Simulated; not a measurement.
W$_{2}$CCl$_{2}$:
```xyz
5
Lattice="3.3668 0.0000 0.0000 -1.6834 2.9157 0.0000 0.0000 0.0000 37.0000" Properties=species:S:1:pos:R:3 pbc="T T F"
Cl     0.0000     1.9438    15.8033
W      1.6834     0.9719    17.5921
C      0.0000     0.0000    18.5000
W      0.0000     1.9438    19.4079
Cl     1.6834     0.9719    21.1967
```
The layer is periodic in x and y and isolated along z.

Relaxed with r²SCAN+D4.

Problem. All from r²SCAN+D4 (plane waves, PAW), unless another level is named. Give the ionisation potential (Kohn–Sham).

Solution. 4.06 eV.

Problem. And the band gap?

Solution. 0.14 eV (indirect).

Problem. What about the hole effective mass, in the valley on the K–Γ line, 40 % of the way from K, at k = (0.2005, 0.2005, 0) in fractional coordinates?

Solution. 0.32 along x, 0.34 along y (mₑ).

Problem. Give the electron effective mass, in the valley on the K–Γ line, 62 % of the way from K, at k = (−0.125, 0.25, 0) in fractional coordinates.

Solution. 0.41 along x, 0.66 along y (mₑ).

Problem. And the gap with spin–orbit coupling?

Solution. 0.29 eV (the band order may be inverted).

Space group P-3m1 (M2XT2 MXene (fcc sites)-type). The layer was typed in or built on a layer type; whether it exists free-standing was not checked. The r²SCAN+D4 relaxation kept the symmetry of its start; its stability against distortions is not shown here. No spin polarisation was allowed. Spin–orbit coupling is left out wherever it is not named. The masses are taken along the Cartesian axes, which are not the principal axes of these two valleys; symmetry-equivalent valleys can have other values along x and y.

Potentials: the later of the program's two PAW sets.
